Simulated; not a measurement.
How fast do states decay in the gap?

Screening note. The current through a thin insulator falls as exp(−2kd), with k the slowest decay constant of states in the gap.

monoclinic HfO2 serves as the reference. The Fermi level is put at mid-gap. Of the planes computed for each crystal, the one with the slowest decay is listed. Wanted: the thickness for 6 decades of attenuation, and how many decades a 1.5 nm film gains over the reference.

### Data

Where the numbers come from: plane, in the cell as filed, gap, decay constant k, slowest state: r²SCAN, complex band structure, on cells taken as filed or relaxed beforehand.

The figures follow from the printed values by these rules: decades per nm = 2k × 10 Å/ln 10 = 8.686 k; thickness = 6/(decades per nm); extra decades of a 1.5 nm film = 1.5 × (row − reference).

| crystal | plane, in the cell as filed | gap on the mesh (eV) | k at mid-gap (1/Å) | planes computed | slowest state | decades per nm | thickness (nm) | decades beyond the reference |
|---|---|---|---|---|---|---|---|---|
| IrF3 (R-3c, hR8) | (100) | 1.65 | 0.433 | 3 | at Γ | 3.761 | 1.60 | 0.9 |
| InF3 (R-3c, hR8) | (001) | 5.08 | 0.441 | 1 | at Γ | 3.831 | 1.57 | 1.0 |
| AlH3 (R-3c, hR8) | (100) | 3.15 | 0.320 | 2 | at Γ | 2.780 | 2.16 | −0.6 |
| monoclinic HfO2, reference | (100) | 4.64 | 0.364 | 3 | at Γ | 3.162 | 1.90 | 0.0 |

Whether these are the forms stable at ambient conditions was not checked: IrF3 (R-3c, hR8); InF3 (R-3c, hR8); AlH3 (R-3c, hR8). Cells under pressure at the level used (negative: too large): monoclinic HfO2 4 GPa. Spin–orbit coupling is left out unless named; it moves the gap of monoclinic HfO2 by under 0.05 eV; no shift is given for IrF3 (R-3c, hR8), InF3 (R-3c, hR8).

### Worked example

Worked for InF3 (R-3c, hR8):

- decades per nm: 8.686 × 0.441 = 3.831
- thickness: 6/3.831 = 1.57 nm
- decades beyond the reference: 1.5 × (3.831 − 3.162) = 1.0

### Result

In order of decades per nm, highest first: InF3 (R-3c, hR8) (3.831 ± 0.23) ≈ IrF3 (R-3c, hR8) (3.761 ± 0.23), monoclinic HfO2 (3.162 ± 0.19), AlH3 (R-3c, hR8) (2.780 ± 0.17). The ± follows from allowances picked for this note (decay constant k 6 %), carried to first order and added in quadrature; ≈ joins neighbours closer than their two ± added in quadrature. On this figure 2 of 3 candidates do clearly better than the reference.

### Caveats

The gaps are the functional's own, as a rule smaller than measured ones, and k shrinks with them; planes not computed could decay more slowly; interface matching and symmetry filtering by the electrodes are not included. Where several phases of a formula are at hand, those over 0.1 eV/atom above the lowest were not drawn (by r²SCAN where it compared them, else by the largest value; a layered or molecular lowest phase counts only with a dispersion term); other phases could lie lower still. Crystals of Pb, Bi, Tl or Hg, those whose gap spin–orbit coupling moves by over 0.3 eV, and those of Te, I or Sb with no such test at hand were not drawn. Rows were sampled with a lean to familiar crystals, related or not, whatever their agreement with measurement; tables with many equal figures were not kept. Limits of the draw: gap over 1 eV, no layered crystals, primitive or conventional cells alone; no unfamiliar magnets, and cubic perovskites only if shown or known to be stable. As a rule kept out of such tables: 4f compounds, open-shell compounds run without a Hubbard term, cells found unstable in the tests at hand, cells close to a higher symmetry, and runs set to a pressure or over 12 % in volume from the crystal's fullest run.
